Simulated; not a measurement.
Ga₂Pt (fluorite type, space group Fm-3m)

```xyz
3
Lattice="0.0000 3.0045 3.0045 3.0045 0.0000 3.0045 3.0045 3.0045 0.0000" Properties=species:S:1:pos:R:3 pbc="T T T"
Ga     4.5067     4.5067     4.5067
Ga     1.5022     1.5022     1.5022
Pt     0.0000     0.0000     0.0000
```

The slice is a {110} plane (indices of the conventional cell) through the point (0.000, 0.000, 0.000) (fractional), spanned by u = [100] and v = [1 -1 -1] in vectors of this cell: u (4.25 Å) and v (6.01 Å, at 90° to u). It covers one period; positions are fractions (u, v).

These are PBE (plane waves to 420 eV, PAW, scalar-relativistic) values and carry that method's errors. k mesh 13×13×13. These are valence fields of a PAW run, semicore shells included where kept as valence: close to a nucleus they are smooth pseudo fields. Ga2Pt is run without spin polarisation. Ga2Pt was relaxed with its symmetry unable to fall. Spin-orbit coupling is left out, though Pt is heavy. This is a high-temperature form of Ga2Pt.

Problem. What is the valence density on the shortest Ga–Pt line in this plane (2.60 Å), at its minimum between the atoms?

Solution. 0.38 e/Å³.

Problem. Predict the map of the valence electron density on the slice.

Solution. 
```
|8888777766554433333333333333333333445566777788|
|7777776655444433333333333333333333444455667777|
|7777666655444433333333444433333333444455666677|
|6666555544444433444444444444444433444444555566|
|5555444444333344445555666655554444333344444455|
|4444443333333344446677888877664444333333334444|
|3333333333333344557788999988775544333333333333|
|2222222233333344557799999999775544333333222222|
|2222222222333344557788999988775544333322222222|
|1111222222223344446677888877664444332222222211|
|1111111122222233445555666655554433222222111111|
|1111111111222233334444444444443333222211111111|
|0000001111112222333333333333333322221111110000|
|0000000011112222223333333333332222221111000000|
|0000000011111122222233333333222222111111000000|
|0000000000111122222222333322222222111100000000|
|0000000011111122222233333333222222111111000000|
|0000000011112222223333333333332222221111000000|
|0000001111112222333333333333333322221111110000|
|1111111111222233334444444444443333222211111111|
|1111111122222233445555666655554433222222111111|
|1111222222223344446677888877664444332222222211|
|2222222222333344557788999988775544333322222222|
|2222222233333344557799999999775544333333222222|
|3333333333333344557788999988775544333333333333|
|4444443333333344446677888877664444333333334444|
|5555444444333344445555666655554444333344444455|
|6666555544444433444444444444444433444444555566|
|7777666655444433333333444433333333444455666677|
|7777776655444433333333333333333333444455667777|
|8888777766554433333333333333333333445566777788|
|8888777766554433333333333333333333445566777788|
```
Scale: ten equal steps from -1.79 (start of '0') to 1.68 (end of '9'), in the order '0123456789'. Values: log₁₀ of the valence density in e/Å³. The map has 23 points along u (two characters each, u = 0 at the left) and 32 along v (v = 0 in the bottom row). The scale is logarithmic, as a density can span decades between atoms and voids.
